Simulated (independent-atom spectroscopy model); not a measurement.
**Simulated characterisation of GdAlCu**

Density 7.087 g/cm³ (from a DFT-relaxed cell); formula mass 248 g/mol; mass fractions Gd 63.5 %, Al 10.9 %, Cu 25.6 %.

**Electron mean free paths.** Calculated: TPP-2M for λ, Dirac partial waves of free atoms for elastic scattering, and the effective attenuation length L = λ(1 − 0.738 ω), ω being the single-scattering albedo. The TPP-2M gap parameter is set to 0, which shortens the paths if the solid is an insulator. Both formulas are extrapolated above 2 keV.

TPP-2M valence count per formula unit: 23; free-electron plasmon energy 23.4 eV.

```csv
energy (eV),inelastic λ (nm),elastic (nm),transport (nm),albedo,attenuation length (nm)
100,0.480,0.286,1.13,0.298,0.374
300,0.779,0.503,1.77,0.306,0.603
633,1.28,0.748,3.21,0.285,1.01
1580,2.53,1.24,8.95,0.221,2.12
2000,3.05,1.43,12.1,0.202,2.60
3000,4.22,1.82,20.8,0.168,3.70
8000,9.49,3.39,86.5,0.099,8.80
10000,11.5,3.92,121,0.087,10.7
```

**Electron-excited X-ray lines.** Simulated for a thin foil from relativistic binary-encounter-Bethe cross sections with tabulated yields, Coster-Kronig feeding and branching; no absorption or detector response. Only a fixed set of main lines is modelled (Kα, Kβ; from Sc Lℓ, Lη, Lα, Lβ1-4,6,15, Lγ1-3; from Gd Mα and Mβ, which are rough), and Siegbahn partners within 80 eV are merged at their weighted mean. Lines under 0.5 % are left out.

Conditions: 120 keV beam, spectrum up to 10 keV.

```csv
energy (keV),assignment,relative intensity
0.811,Cu Lℓ,6.2
0.831,Cu Lη,1.5
0.930,"Cu Lα1,2",100.0
0.949,Cu Lβ1,25.7
1.023,"Cu Lβ3,4",5.0
1.185,"Gd Mα1,2",54.7
1.217,Gd Mβ,21.8
1.487,"Al Kα1,2",81.1
1.554,"Al Kβ1,3",1.1
5.362,Gd Lℓ,3.6
6.050,Gd Lη,1.1
6.054,"Gd Lα1,2",87.5
6.687,Gd Lβ4,7.5
6.713,Gd Lβ1,39.0
6.832,Gd Lβ3,10.7
6.867,Gd Lβ6,0.85
7.102,"Gd Lβ2,15",14.8
7.790,Gd Lγ1,6.8
8.041,"Cu Kα1,2",86.6
8.098,"Gd Lγ2,3",4.4
8.905,"Cu Kβ1,3",11.6
```

**X-ray fluorescence.** Calculated with the Sherman equation for a thick sample under monochromatic light: primary fluorescence only, ideal detector. Only a fixed set of main lines is modelled (Kα, Kβ; from Sc Lℓ, Lη, Lα, Lβ1-4,6,15, Lγ1-3; from Gd Mα and Mβ, which are rough), and Siegbahn partners within 80 eV are merged at their weighted mean. Lines under 1 keV or 0.3 % are left out.

Conditions: 22.163 keV photons, incidence 90°, take-off 30° from the surface.

```
energy (keV)  assignment  relative intensity  depth (μm)
       5.362       Gd Lℓ                 2.1         2.7
       6.050       Gd Lη                 1.2         3.6
       6.054    Gd Lα1,2                68.1         3.6
       6.687      Gd Lβ4                14.3         4.5
       6.713      Gd Lβ1                55.6         4.6
       6.832      Gd Lβ3                21.5         4.8
       6.867      Gd Lβ6                0.89         4.8
       7.102   Gd Lβ2,15                16.9         5.2
       7.790      Gd Lγ1                 6.4         3.0
       8.041    Cu Kα1,2               100.0         2.5
       8.098    Gd Lγ2,3                 4.7         2.5
       8.905    Cu Kβ1,3                15.0         2.8
```

The depth is the 1/e sampling depth of each line in this geometry.
